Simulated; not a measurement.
A: Rb2NiF6 (space group Fm-3m), a = b = c = 8.421 Å, α = β = γ = 90.00°
B: HfO2 (fluorite), a = b = c = 5.0438 Å, α = β = γ = 90.00°
C: CsPbCl$_{3}$ (cubic perovskite), a = 5.6186 Å, b = 5.6186 Å, c = 5.6186 Å, α = 90.00°, β = 90.00°, γ = 90.00°
D: Ni (fcc, Cu type), a = b = c = 3.463 Å, α = β = γ = 90.00°
E: hypothetical TeO$_{2}$ (fluorite), a = 5.324 Å, b = 5.324 Å, c = 5.324 Å, α = 90.00°, β = 90.00°, γ = 90.00°

Scan: energy against volume (even scaling of the relaxed cell, symmetry kept). One method and one kind of scan serve all of them; meshes and ranges differ. All were relaxed with their symmetry unable to fall. HfO2 is run without spin polarisation. Rb2NiF6 is run without spin polarisation and with no Hubbard U. Relaxed Ni ends ferromagnetic. Spin-orbit coupling is left out. TeO2 was placed on the fluorite prototype; in this space group it isn't among the measured cells at hand, so it is a hypothetical phase, unless it forms under other conditions; the measured ambient cells at hand have space group No. 19 or 61 or 92. This is a high-temperature form of CsPbCl3. This is a high-temperature form of HfO2. The magnetic order is the one the run started from; other orders were not tried. (This holds for the magnetic or f-shell members.)

Q: Put the candidates in order of bulk modulus (fitted), lowest first, for PBEsol (plane waves to 420 eV, PAW, scalar-relativistic).

A: A (19.6 GPa), C (25.0 GPa), E (177 GPa), D (229 GPa), B (264 GPa)

(Under strain, the slope of the energy per volume gives the stress and its curvature an elastic modulus.)
